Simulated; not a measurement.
A starting guess for Mo:

```
CELL_PARAMETERS angstrom
     -1.57500     1.57500     1.57500
      1.57500    -1.57500     1.57500
      1.57500     1.57500    -1.57500
ATOMIC_POSITIONS crystal
  Mo 0.00000 0.00000 0.00000
```

What pressure does PBE in a plane-wave PAW code find here?

3.0 GPa.

Cell and atoms are relaxed under the start's symmetry. What changes?

The volume grows by 1.1 % and the energy changes by -2 meV/atom; space group Im-3m. Structure at the end of this relaxation, on a 15×15×15 k-mesh:
```
CELL_PARAMETERS angstrom
     -1.58087     1.58087     1.58087
      1.58087    -1.58087     1.58087
      1.58087     1.58087    -1.58087
ATOMIC_POSITIONS crystal
  Mo 0.00000 0.00000 0.00000
```

The PBE relaxation kept the symmetry of its start. No spin polarisation was allowed.

Potentials: the earlier of the program's two PAW sets.
